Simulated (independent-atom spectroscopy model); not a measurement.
## Cs₂ZrF₆: photoelectron survey

Material: Cs₂ZrF₆, density 4.388 g/cm³ (from a cell in the Crystallography Open Database). Simulated survey. Each area is atoms × Dirac-Hartree-Slater cross section × dipole angular factor (unpolarised light) × TPP-2M mean free path, with flat transmission and tabulated elemental binding energies, so there are no chemical shifts. The TPP-2M gap parameter is set to 0, which shortens the paths if the solid is an insulator. Listed are full shells bound by more than 14 eV, with kinetic energy above 150 eV and area above 1 % of the strongest (a doublet is listed only if both partners pass the cuts on binding and kinetic energy, and then whole if its stronger partner passes 1 %); Auger lines and the 2s levels of N, O and F are left out, and shallow levels are bands in real solids.

Conditions: photon energy 1486.7 eV, 45° between source and analyser.

Peaks as binding energy (eV) (assignment, relative intensity): 22.7 (Cs 5s, 1.1), 27.1 (Zr 4p3/2, 2.2), 28.5 (Zr 4p1/2, 1.2), 50.6 (Zr 4s, 1.1), 77.5 (Cs 4d5/2, 20.5), 79.8 (Cs 4d3/2, 14.2), 161.3 (Cs 4p3/2, 15.3), 172.4 (Cs 4p1/2, 7.5), 178.8 (Zr 3d5/2, 13.1), 181.1 (Zr 3d3/2, 9.0), 232.3 (Cs 4s, 5.9), 329.8 (Zr 3p3/2, 14.0), 343.5 (Zr 3p1/2, 7.1), 430.3 (Zr 3s, 5.1), 685.4 (F 1s, 51.4), 726.6 (Cs 3d5/2, 100.0), 740.5 (Cs 3d3/2, 68.4), 1003.0 (Cs 3p3/2, 34.5), 1071.0 (Cs 3p1/2, 14.6), 1211.0 (Cs 3s, 7.1).
